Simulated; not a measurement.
TiSi in space group Pnma (No. 62; Ti on 4c, Si on 4c) at seven volumes, the unnamed program at the r²SCAN level (PAW), shape and atoms relaxed at each. One row is withheld.

| V (Å³/atom) | P (GPa) |
|---|---|
| 13.420 | 17.59 |
| 13.863 | ? |
| 14.305 | 4.99 |
| 14.747 | 0.00 |
| 15.190 | -4.28 |
| 15.632 | -7.94 |
| 16.075 | -11.08 |

**Question.** Fit the shown pressures and predict the withheld one.

**Answer.** P = (3/2)B₀(x^(7/2) − x^(5/2))[1 + (3/4)(B′ − 4)(x − 1)] with x = (V₀/V)^(2/3). Least squares on the six rows gives V₀ = 14.747 Å³/atom, B₀ = 154 GPa, B′ = 4.12. At V = 13.863, x = 1.0421 and P = 10.81 GPa. The run itself gave 10.81 GPa.

The workflow started from a Materials Project entry (that database holds measured and hypothetical structures alike); the Crystallography Open Database copy checked does not list it. The cell is of the FeB type, the well-known structure of TiSi. Whether it is the stable phase at ambient conditions was not checked. Symmetry was held in the r²SCAN relaxation; of distortions, only those at the zone centre were tested. The run is not spin-polarised.

Potentials: the earlier of the program's two PAW sets.
